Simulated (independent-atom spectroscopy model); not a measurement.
**X-ray reflectivity of CuO / Si**

Simulated: specular X-ray reflectivity by Parratt recursion with Névot-Croce roughness and Henke factors; no beam divergence or background; θ is the grazing angle of incidence, not 2θ. Photon energy 8047.8 eV; layers from the top.

```
layer  density (g/cm³)  thickness (nm)  roughness of its top (nm)
  CuO             5.96            5.43                       0.98
   Si             2.33       substrate                       0.28
```

| θ (°) | log₁₀ R |
| --- | --- |
| 0.1 | -0.01 |
| 0.15 | -0.01 |
| 0.2 | -0.02 |
| 0.25 | -0.27 |
| 0.3 | -0.50 |
| 0.35 | -0.71 |
| 0.4 | -0.93 |
| 0.45 | -1.15 |
| 0.5 | -1.38 |
| 0.55 | -1.63 |
| 0.6 | -1.89 |
| 0.65 | -2.19 |
| 0.7 | -2.54 |
| 0.75 | -2.97 |
| 0.8 | -3.54 |
| 0.85 | -4.58 |
| 0.9 | -4.82 |
| 0.95 | -4.03 |
| 1 | -3.74 |
| 1.05 | -3.62 |
| 1.1 | -3.59 |
| 1.15 | -3.61 |
| 1.2 | -3.66 |
| 1.25 | -3.75 |
| 1.3 | -3.87 |
| 1.35 | -4.01 |
| 1.4 | -4.17 |
| 1.45 | -4.34 |
| 1.5 | -4.50 |
| 1.55 | -4.65 |
| 1.6 | -4.76 |
| 1.65 | -4.82 |
| 1.7 | -4.86 |
| 1.75 | -4.88 |
| 1.8 | -4.89 |
| 1.85 | -4.92 |
| 1.9 | -4.95 |
| 1.95 | -5.00 |
| 2 | -5.05 |
| 2.05 | -5.12 |
| 2.1 | -5.18 |
| 2.15 | -5.25 |
| 2.2 | -5.31 |
| 2.25 | -5.37 |
| 2.3 | -5.44 |
| 2.35 | -5.49 |
| 2.4 | -5.55 |
| 2.45 | -5.60 |
| 2.5 | -5.65 |
| 2.55 | -5.70 |
| 2.6 | -5.75 |
| 2.65 | -5.80 |
| 2.7 | -5.85 |
| 2.75 | -5.90 |
| 2.8 | -5.95 |
| 2.85 | -6.00 |
| 2.9 | -6.05 |
| 2.95 | -6.10 |
| 3 | -6.15 |
| 3.05 | -6.20 |

The reflectivity stays below one half from 0.3° on. Away from its ends the grid shows 1 minimum deeper than 0.02 in log₁₀ R, and log₁₀ R is -6.2 at 3.05°.
